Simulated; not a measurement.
GaSe in space group P6_3mc (No. 186; Pearson symbol hP16), PBE (plane waves, PAW), all energies at zero smearing, with the estimated change up to a 700 eV cutoff added, with one set of potentials and settings (totals compare only within such a set). Cell of 16 atoms (8 Ga, 8 Se): -74026.442 eV.

| element | reference phase | E (eV/atom) |
|---|---|---|
| Ga | Cmce, 4 atoms in the cell | -3783.0259 |
| Se | P3_121, 3 atoms in the cell | -5469.0896 |

Formation energy per atom, worked out: (-74026.442 − 8×(-3783.0259) − 8×(-5469.0896))/16 = -0.595 eV/atom (-57 kJ per mol of atoms), at 0 K, without zero-point energy or fitted corrections.

The workflow started from a Materials Project entry (that database holds measured and hypothetical structures alike); the Crystallography Open Database files this formula in space group No. 186, but the cells were not matched. It is not the phase usual at ambient conditions (space group No. 194). The cell was relaxed with PBE under the symmetry of its start; its stability against distortions is not shown here. The volume lies over 15 % above that of the usual cell of this phase: another minimum, or an error of the functional. A crystal of weakly bound layers computed without a dispersion correction: the cell and the soft elastic constants depend strongly on that. The references are the lowest solids computed at this level, not always the standard phases.

Potentials: the earlier of the program's two PAW sets.
